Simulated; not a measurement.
# Will Ti and Hf mix in Ti?

Method: DFT PBEsol, scalar-relativistic, plane waves, PAW. Settings: 420 eV cutoff, 14×10×8 k-mesh, Gaussian smearing of 0.10 eV, no spin polarisation.

Starting point, cell and atoms relaxed:

```
CELL_PARAMETERS angstrom
-2.90044 0.00000 0.00000
0.00000 0.00000 -4.59099
0.00000 -5.02370 0.00000
ATOMIC_POSITIONS crystal
Ti 0.50000 0.75000 0.16667
Ti 0.00000 0.75000 0.66667
Ti 0.00000 0.25000 0.33333
Ti 0.50000 0.25000 0.83333
```

Hf takes some of the 4 Ti sites (atoms counted from 1 above); cell and atoms relax within the symmetry of each ordered start. Mixing energies are taken at zero smearing, per mixed site, over the two end members in this structure (P6_3/mmc (194); 16.72 and 21.60 Å³/atom), which needn't be the usual structure of either.

Spin-orbit coupling is left out, which matters for the bands and energies of heavy elements.

The lowest cell of each fraction:

```json
{"x(Hf)": "0.250", "sites with Hf": "3", "ΔH (meV/site)": "34.1"}
{"x(Hf)": "0.500", "sites with Hf": "2 4", "ΔH (meV/site)": "51.3"}
{"x(Hf)": "0.750", "sites with Hf": "2 3 4", "ΔH (meV/site)": "31.6"}
```

Q: Read these as a regular solution, ΔH = Ω x(1 − x). What Ω does each fraction give, and does one Ω describe them?

A:
```json
{"x(Hf)": "0.250", "x(1 − x)": "0.1875", "Ω (meV)": "182", "ideal entropy (k_B/site)": "0.562"}
{"x(Hf)": "0.500", "x(1 − x)": "0.2500", "Ω (meV)": "205", "ideal entropy (k_B/site)": "0.693"}
{"x(Hf)": "0.750", "x(1 − x)": "0.1875", "Ω (meV)": "168", "ideal entropy (k_B/site)": "0.562"}
```

A least-squares fit gives Ω = 189 meV. The values spread by 37 meV, so the parabola is a rough summary: ordered cells differ in their arrangement as well as their fraction, and the curve can be lopsided.

Q: What does that say about mixing at finite temperature?

A: Ω > 0 means a miscibility gap at low temperature. With ideal entropy the free energy Ωx(1 − x) + k_BT[x ln x + (1 − x) ln(1 − x)] loses its double well at T_c = Ω/2k_B = 1100 K. At 1000 K the spinodal, x(1 − x) = k_BT/2Ω, lies at x = 0.35 and 0.65. The end members differ by 8.9 % in mean lattice spacing, so strain energy is a likely large part of Ω. The estimate takes small ordered cells for a random alloy and leaves out vibrations, short-range order, melting and other structures, so it gives a scale, not a phase diagram.

Cost: 6 runs of about 38 core-minutes in all, on Arm Neoverse V1 (shared hosts).